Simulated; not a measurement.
ZrS3:
```
ZrS3
1.0
    5.19424     0.00000     0.00000
    0.00000     3.65009     0.00000
   -0.93959     0.00000     9.84867
Zr S
2 6
Direct
  0.27542   0.75000   0.64052
  0.72458   0.25000   0.35948
  0.89663   0.75000   0.20011
  0.10337   0.25000   0.79989
  0.24109   0.25000   0.45044
  0.75891   0.75000   0.54956
  0.50449   0.25000   0.80044
  0.49551   0.75000   0.19956
```

Relaxed with PBE. Special points in fractions of this cell's reciprocal vectors: Γ (0.000, 0.000, 0.000); Z (0.000, 0.500, 0.000); D (0.000, 0.500, 0.500); B (0.000, 0.000, 0.500); A (-0.500, 0.000, 0.500); E (-0.500, 0.500, 0.500); C2 (-0.500, 0.500, 0.000); Y2 (-0.500, 0.000, 0.000).

Question: List the band energies nearest the valence-band maximum at these points for the unnamed program at the PBE level (PAW).

Answer: In eV from the valence-band maximum; about four levels below and three above (degenerate sets whole), none deeper than 8.9 eV; points with the same levels are listed once.

| k | below | above |
|---|---|---|
| Γ | -0.40 -0.31 -0.11 0.00 | 1.24 1.61 3.36 |
| Z | -1.56 -1.56 -0.72 -0.72 | 3.31 3.31 3.49 3.49 |
| D | -1.60 -1.60 -0.71 -0.71 | 3.32 3.32 3.50 3.50 |
| B | -0.32 -0.26 -0.13 -0.04 | 1.14 1.74 3.34 |
| A | -0.71 -0.56 -0.19 -0.19 | 1.51 1.58 1.78 |
| E | -1.43 -1.43 -0.92 -0.92 | 1.90 1.90 3.28 3.28 |
| C2 | -1.44 -1.44 -0.88 -0.88 | 1.90 1.90 3.24 3.24 |
| Y2 | -0.52 -0.37 -0.18 -0.17 | 1.52 1.59 1.76 |

Space group P2_1/m. The first step of the workflow began from a Materials Project structure, measured or hypothetical; the Crystallography Open Database copy checked does not list it. Its standing as an ambient phase is unchecked. The cell was relaxed with PBE under the symmetry of its start; whether a distortion lowers the energy is not shown. The run is not spin-polarised. A crystal of weakly bound layers computed without a dispersion correction: the cell and the soft elastic constants depend strongly on that. Scalar-relativistic: spin–orbit coupling is off unless named, which matters more the heavier the elements.

Potentials: the later of the program's two PAW sets.
